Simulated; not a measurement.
Mg (hcp (Mg type)), relaxed and computed with several functionals (plane waves, PAW).

```tsv
functional	V (Å³/atom)
r²SCAN+D4	23.23
PBEsol	22.49
PBE+D3(BJ)	21.70
LDA	21.60
```

All cells were relaxed under the symmetry of their starts (and spin orders); stability against distortions was not tested throughout.

Potentials: the earlier of the program's two PAW sets. The files were generated under PBE; for other functionals the program regenerates the frozen cores, and for LDA and PBEsol the local potential too.

The program is a plane-wave DFT code.
